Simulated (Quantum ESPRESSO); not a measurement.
**K₂ZnF₄: field gradients at the nuclei**

```
K2ZnF4
1.0
   -2.02230     2.02230     6.51964
    2.02230    -2.02230     6.51964
    2.02230     2.02230    -6.51964
K Zn F
2 1 4
Direct
  0.35479   0.35479   0.00000
  0.64521   0.64521   0.00000
  0.00000   0.00000   0.00000
  0.00000   0.50000   0.50000
  0.50000   0.00000   0.50000
  0.84463   0.84463   0.00000
  0.15537   0.15537   0.00000
```
The cell comes from the Materials Project (a computed structure). It is K2ZnF4 in I4/mmm; whether this form has been observed was not checked. Stability against distortions was not tested. Forces on the atoms reach 0.19 eV/Å at this level.

Computed: field gradients by PBE PAW (JTH datasets; density from pw.x of a modified build of Quantum ESPRESSO, gradients reconstructed from it by a script), 22.5 Ha, k-mesh 8×8×8 through Γ.

```
site             site symmetry  Vzz (10²¹ V/m²)   η_Q  ∣C_Q∣ (MHz)
---------------  -------------  ---------------  ----  -----------
K (atoms 1, 2)             4mm            -0.83  0.00   1.18 (³⁹K)
Zn (atom 3)              4/mmm            -1.38  0.00  5.00 (⁶⁷Zn)
F1 (atoms 4, 5)            mmm             9.41  0.06            –
F2 (atoms 6, 7)            4mm             5.39  0.00            –
```

Quadrupole moments taken as inputs (sizes, barn, from the tables of PySCF and pymatgen): ³⁹K 0.0585, ⁶⁷Zn 0.15.

Convention: |Vzz| is the largest principal value, η_Q = (Vxx − Vyy)/Vzz, |C_Q| = |eQVzz/h|. Cores are frozen. Against all-electron runs on small test molecules, this scheme's |Vzz| missed by +10 % on K, +4 % on Zn, −6 to +4 % (−29 % in KF) on F. Static lattice: thermal averaging is not included.
